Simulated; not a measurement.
Starting cell, YPd2Si2 (space group I4/mmm):

```
YPd2Si2
1.0
   -2.07704     2.07704     4.98975
    2.07704    -2.07704     4.98975
    2.07704     2.07704    -4.98975
Y Si Pd
1 2 2
Direct
  0.00000   0.00000   0.00000
  0.61681   0.61681   0.00000
  0.38319   0.38319   0.00000
  0.75000   0.25000   0.50000
  0.25000   0.75000   0.50000
```

Scan: atom 3 (Si, nearest neighbour Si at 2.331 Å; its periodic images, 4.15 Å or more away, move with it) is displaced along Cartesian [110], direction (0.707, 0.707, 0.000) in Cartesian axes, by s. The other atoms stay.

Method: PBE (plane waves to 420 eV, PAW, scalar-relativistic). k mesh 13×13×13 (Γ-centred), Fermi-Dirac smearing 0.05 eV. E stands for the smeared free energy. With partly filled bands, energies and forces of such displacements shift with the k mesh and the smearing. YPd2Si2 is run without spin polarisation. YPd2Si2 was relaxed with its symmetry unable to fall. ΔE is measured from the undisplaced structure. The last digit holds for this mesh only.

| s (Å) | ΔE (meV/cell) |
|---|---|
| -0.230 | 197.0 |
| -0.184 | 125.8 |
| -0.138 | 70.6 |
| -0.092 | 31.3 |
| -0.046 | 7.8 |
| 0.000 | 0.0 |
| 0.046 | 7.8 |
| 0.092 | 31.3 |
| 0.138 | 70.6 |
| 0.184 | 125.8 |
| 0.230 | 197.0 |

**Question.** What force constant k = d²E/ds² at s = 0 does the table give?

**Answer.** 7.4 eV/Å². It is the second difference of the nearest points, corrected with the next pair.

**Question.** With k = 7.40 eV/Å² from the forces, is the well harmonic out to s = 0.230 Å?

**Answer.** ½ks² = 196 meV/cell against the computed 197 meV/cell, so the well is close to harmonic there.

(A displaced cell: forces are minus the slopes of the energy, force constants its curvatures, and phonons follow from these.)
